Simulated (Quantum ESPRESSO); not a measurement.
Field gradients of LiHO from a PBE PAW density (pw.x of a modified build of Quantum ESPRESSO, JTH datasets) with the all-electron reconstruction of Petrilli and co-workers. The input of pw.x:

```
&CONTROL
  calculation = 'scf'
  prefix = 'x'
  pseudo_dir = './pseudo'
  outdir = './out'
  tprnfor = .true.
/
&SYSTEM
  ibrav = 0
  nat = 6
  ntyp = 3
  ecutwfc = 60
  ecutrho = 240
  occupations = 'fixed'
  nbnd = 14
/
&ELECTRONS
  conv_thr = 1e-11
/
ATOMIC_SPECIES
Li 6.940 Li.GGA_PBE-JTH.UPF
H 1.008 H.GGA_PBE-JTH.UPF
O 15.999 O.GGA_PBE-JTH.UPF
CELL_PARAMETERS angstrom
    4.533349350000     0.000000000000     0.000000000000
    0.000000000000     2.510195950000     2.538629950000
    0.000000000000    -2.510195950000     2.538629950000
ATOMIC_POSITIONS crystal
Li     0.500000000000     0.445998128300     0.445998128300
Li     0.500000000000     0.945998128300     0.945998128300
H      0.099477369600     0.446796386800     0.946796386800
H      0.900522630400     0.946796386800     0.446796386800
O      0.313156136000     0.446055484900     0.946055484900
O      0.686843864000     0.946055484900     0.446055484900
K_POINTS automatic
5 6 6 0 0 0
```
The cell was made here from a computed Materials Project entry: strained by +1 % along the third axis of the standard frame and by -0.5 % across it, atoms relaxed (PBE without dispersion, pw.x of Quantum ESPRESSO, symmetry kept). The parent is LiHO in Aem2; whether this form has been observed was not checked. Stability against distortions was not tested.

Vzz is the sum of three terms, each taken along its main axis: the smooth valence density, the ions (nucleus and frozen core) with the augmentation charges of all other spheres, and the all-electron minus smooth density in the atom's own sphere. The split hangs on the datasets.  Cores are frozen. Against all-electron runs on small test molecules, this scheme's |Vzz| missed by −3 to +1 % on H, −2 to +6 % on O.

| site | smooth valence density | ions and other spheres | own sphere | Vzz (a.u.) |
|---|---|---|---|---|
| H (atoms 3, 4) | -1.352 | 1.819 | [?] | [?] |
| O (atoms 5, 6) | 0.110 | 0.234 | [?] | [?] |

Complete the blanks.


- H (atoms 3, 4), own sphere: -0.003
- H (atoms 3, 4), Vzz (a.u.): 0.464
- O (atoms 5, 6), own sphere: 1.056
- O (atoms 5, 6), Vzz (a.u.): 1.399
